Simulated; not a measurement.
**Property card for ZrTa**

ZrTa:
```yaml
crystal:
  lattice:
    - [4.64804, 0.00000, 0.00000]
    - [0.00000, 3.49961, 0.00000]
    - [0.00000, 0.00000, 4.89364]
  atoms:
    - { symbol: Ta, position: [0.25000, 0.00000, 0.80614] }
    - { symbol: Ta, position: [0.75000, 0.00000, 0.19386] }
    - { symbol: Zr, position: [0.25000, 0.50000, 0.27638] }
    - { symbol: Zr, position: [0.75000, 0.50000, 0.72362] }
```

Space group Pmma (No. 51); conventional cell a = 4.648 Å, b = 3.500 Å, c = 4.894 Å, α = β = γ = 90.00°.

Method: the unnamed program at the PBEsol level (PAW). The cell and atoms are relaxed at this level. Other levels are named where they apply.

### Cell and energy

- Volume per atom = 19.90 Å³
- Density = 11.36 g/cm³
- Formation energy from the elements (no fitted shifts) = 0.16 eV/atom

### Electronic structure

- Electronic character = metallic (no gap)
- Density of states at the Fermi level = 1.2 states/eV per atom (mean over ±0.08 eV)
- Gap with spin–orbit coupling = none (metallic)

### Mechanics

- Bulk modulus (Birch–Murnaghan fit) = 1270 kbar
- Pressure derivative B′ = 3.8

### Phonons

- Highest zone-centre frequency = 187 cm⁻¹
- Zone-centre stability = no imaginary mode at Γ

The start of the workflow was typed in or built on a structure type; neither database checked (COD, Materials Project) lists it. Its standing as an ambient phase is unchecked. The cell was relaxed with PBEsol under the symmetry of its start. The run is not spin-polarised. Its formation energy is positive at this level, so the cell may be metastable or incomplete. As this level gives no gap, phonon frequencies hold no LO–TO term and depend on the k-mesh and smearing (Fermi–Dirac, 0.1 eV here). Axis ratios of metals converge slowly with the k-mesh, so a and c are less sure than the volume. The references are the lowest solids computed at this level, not always the standard phases. Spin–orbit coupling is left out wherever it is not named.

Potentials: the earlier of the program's two PAW sets. The files were generated under PBE; for other functionals the program regenerates the frozen cores, and for LDA and PBEsol the local potential too.
